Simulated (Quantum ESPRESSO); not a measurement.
Quadrupole interaction in In2O3

```
CELL_PARAMETERS angstrom
      2.75811     1.59239     4.86369
     -2.75811     1.59239     4.86369
      0.00000    -3.18479     4.86369
ATOMIC_POSITIONS crystal
  In 0.64288 0.64288 0.64288
  In 0.35712 0.35712 0.35712
  In 0.85712 0.85712 0.85712
  In 0.14288 0.14288 0.14288
  O  0.04649 0.75000 0.45351
  O  0.95350 0.25000 0.54649
  O  0.45351 0.04649 0.75000
  O  0.54649 0.95350 0.25000
  O  0.75000 0.45350 0.04650
  O  0.25000 0.54649 0.95351
```
The cell comes from the Materials Project (a computed structure). It is In2O3 in R-3c; whether this form has been observed was not checked. Stability against distortions was not tested.

Computed: field gradients by PBE PAW (JTH datasets; density from pw.x of a modified build of Quantum ESPRESSO, gradients reconstructed from it by a script), 22.5 Ha, k-mesh 5×5×5 through Γ.

```csv
site,site symmetry,Vzz (a.u.),η_Q,∣C_Q∣ (MHz)
"In (atoms 1, 2, 3, 4)",3,0.411,0.00,74.4 (¹¹⁵In)
"O (atoms 5, 6, 7, 8, 9, 10)",2,-0.471,0.54,2.83 (¹⁷O)
```

Quadrupole moments taken as inputs (sizes, barn, from the tables of PySCF and pymatgen): ¹¹⁵In 0.77, ¹⁷O 0.0256.

Convention: |Vzz| is the largest principal value, η_Q = (Vxx − Vyy)/Vzz, |C_Q| = |eQVzz/h|. Cores are frozen. Against all-electron runs on small test molecules, this scheme's |Vzz| missed by −17 % on In, −2 to +6 % on O. Spin–orbit coupling is left out, a limit on In. Static lattice: thermal averaging is not included.
